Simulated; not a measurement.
LiTiSe$_{2}$:
```yaml
crystal:
  lattice:
    - [3.55412, 0.00000, 0.00000]
    - [-1.77706, 3.07796, 0.00000]
    - [0.00000, 0.00000, 6.33533]
  atoms:
    - { symbol: Se, position: [0.66667, 0.33333, 0.75414] }
    - { symbol: Ti, position: [0.00000, 0.00000, 0.00000] }
    - { symbol: Se, position: [0.33333, 0.66667, 0.24586] }
    - { symbol: Li, position: [0.00000, 0.00000, 0.50000] }
```

Relaxed with PBE+D3(BJ). Special points in fractions of this cell's reciprocal vectors: Γ (0.000, 0.000, 0.000); M (0.500, 0.000, 0.000); K (0.333, 0.333, 0.000); A (0.000, 0.000, 0.500); L (0.500, 0.000, 0.500); H (0.333, 0.333, 0.500).

Q: List the band energies nearest the Fermi level at these points for the unnamed program at the PBE+D3(BJ) level (PAW).

A: In eV from the Fermi level; about four levels below and three above (degenerate sets whole), none deeper than 8.9 eV; points with the same levels are listed once.

```
k                          below                above
-  -----------------------------  -------------------
Γ        -1.55 -0.62 -0.62 -0.02  0.14 0.14 2.50 2.50
M        -3.70 -2.96 -2.44 -0.54       1.06 1.42 2.46
K  -4.86 -4.86 -3.89 -3.74 -3.74       0.81 1.12 1.12
A        -2.79 -2.79 -0.73 -0.73       0.11 0.11 0.56
L        -3.25 -2.56 -1.96 -0.89       1.05 1.38 2.13
H        -5.02 -4.16 -3.16 -3.16       0.63 0.63 0.80
```

Space group P-3m1. A made-up cell: these elements were put on the sites of a structure type; the Crystallography Open Database copy checked does not list it. Whether it is the stable phase at ambient conditions was not checked. The cell was relaxed with PBE+D3(BJ) under the symmetry of its start; of distortions, only those at the zone centre were tested. No spin polarisation was allowed. With an odd number of electrons in the cell and no spin polarisation, the count alone makes it a metal. Scalar-relativistic: spin–orbit coupling is off unless named, which matters more the heavier the elements.

Potentials: the later of the program's two PAW sets.
